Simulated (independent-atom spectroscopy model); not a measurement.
## ScCoC₂: electron backscattering and penetration

Material: ScCoC₂, density 5.294 g/cm³ (from a DFT-relaxed cell). Simulated by single-scattering Monte Carlo in a thick homogeneous target (6000 tracks per energy, so values carry statistical noise): Dirac partial-wave elastic cross sections of free atoms and continuous slowing down by the Joy-Luo formula, without straggling or secondary electrons. Tracks are followed down to 3 % of the beam energy or 100 eV, whichever is larger.

Beam tilt 45° from the normal.

| beam (keV) | backscatter coefficient | mean exit energy / beam energy | depth holding 99 % of tracks (nm) | median deposition depth (nm) | radius holding 90 % of exits (nm) |
| --- | --- | --- | --- | --- | --- |
| 2 | 0.33 | 0.68 | 37 | 10 | 24 |
| 3 | 0.33 | 0.69 | 70 | 20 | 45 |
| 50 | 0.34 | 0.69 | 7400 | 2300 | 5100 |

Run: 1.8 s of CPU time on 1 thread of Intel(R) Xeon(R) Processor @ 2.60GHz (shared host), peak memory 0.87 GiB.
